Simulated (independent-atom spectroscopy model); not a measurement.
Calculated: specular X-ray reflectivity by Parratt recursion with Névot-Croce roughness and Henke factors; no beam divergence or background; θ is the grazing angle of incidence, not 2θ. Photon energy 8047.8 eV (λ = 1.5406 Å).

Task: A film of InP lies on SiO₂ (density 2.2 g/cm³, roughness 0.15 nm). What thickness, density and surface roughness give this curve?

(θ (°), log₁₀ R): (0.080, -0.02), (0.110, -0.03), (0.140, -0.04), (0.170, -0.05), (0.200, -0.07), (0.230, -0.09), (0.260, -0.14), (0.290, -0.28), (0.320, -0.87), (0.350, -0.97), (0.380, -1.15), (0.410, -1.81), (0.440, -1.65), (0.470, -1.57), (0.500, -1.92), (0.530, -2.46), (0.560, -2.14), (0.590, -2.03), (0.620, -2.30), (0.650, -2.87), (0.680, -2.66), (0.710, -2.41), (0.740, -2.53), (0.770, -3.00), (0.800, -3.22), (0.830, -2.82), (0.860, -2.74), (0.890, -3.01), (0.920, -3.56), (0.950, -3.33), (0.980, -3.03), (1.010, -3.07), (1.040, -3.46), (1.070, -3.87), (1.100, -3.44), (1.130, -3.25), (1.160, -3.39), (1.190, -3.87), (1.220, -4.00), (1.250, -3.57), (1.280, -3.47), (1.310, -3.69), (1.340, -4.23), (1.370, -4.07), (1.400, -3.71), (1.430, -3.68), (1.460, -3.98), (1.490, -4.51), (1.520, -4.14), (1.550, -3.85)

Result: The curve was made with thickness 30.2 nm, density 4.62 g/cm³ and roughness 0.14 nm. In a fit the fringe spacing fixes the thickness, the fringe contrast, and the critical angle where the film's is the higher one, the density, and the decay at high angle the roughness. Three successive clear minima on this grid, from 1.22° to 1.49°, give λ/(2Δsin θ) ≈ 33 nm without a refraction correction.
